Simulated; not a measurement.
CdTe:
```
CELL_PARAMETERS angstrom
      0.00000     2.99881     2.99881
      2.99881     0.00000     2.99881
      2.99881     2.99881     0.00000
ATOMIC_POSITIONS crystal
  Cd 0.00000 0.00000 0.00000
  Te 0.50000 0.50000 0.50000
```

Relaxed with PBEsol. Special points in fractions of this cell's reciprocal vectors: Γ (0.000, 0.000, 0.000); X (0.500, 0.000, 0.500); U (0.625, 0.250, 0.625); K (0.375, 0.375, 0.750); L (0.500, 0.500, 0.500); W (0.500, 0.250, 0.750).

### Question
List the band energies nearest the Fermi level at these points for DFT-PBEsol with spin–orbit coupling with PAW potentials.

### Answer
In eV from the Fermi level; about four levels below and three above (degenerate sets whole), none deeper than 8.9 eV; points with the same levels are listed once.

```json
[
 {"k": "Γ", "below": "-0.27 -0.27 -0.27 -0.27", "above": "0.47 0.47 7.08 7.08 7.08 7.08"},
 {"k": "X", "below": "-2.07 -2.07 -1.39 -1.39", "above": "4.07 4.07 8.98 8.98"},
 {"k": "U", "below": "-3.92 -3.92 -1.65 -1.65", "above": "0.65 0.65 5.41 5.41"},
 {"k": "L", "below": "-5.51 -5.51 -0.37 -0.37", "above": "0.22 0.22 2.55 2.55"},
 {"k": "W", "below": "-3.51 -3.51 -3.41 -3.41", "above": "2.43 2.43 4.70 4.70"}
]
```

Space group Fm-3m (rock salt). This is a known high-pressure phase of the composition, computed here at zero pressure and temperature. The PBEsol relaxation kept the symmetry of its start; its stability against distortions is not shown here.

Potentials: the earlier of the program's two PAW sets. The files were generated under PBE; for other functionals the program regenerates the frozen cores, and for LDA and PBEsol the local potential too.
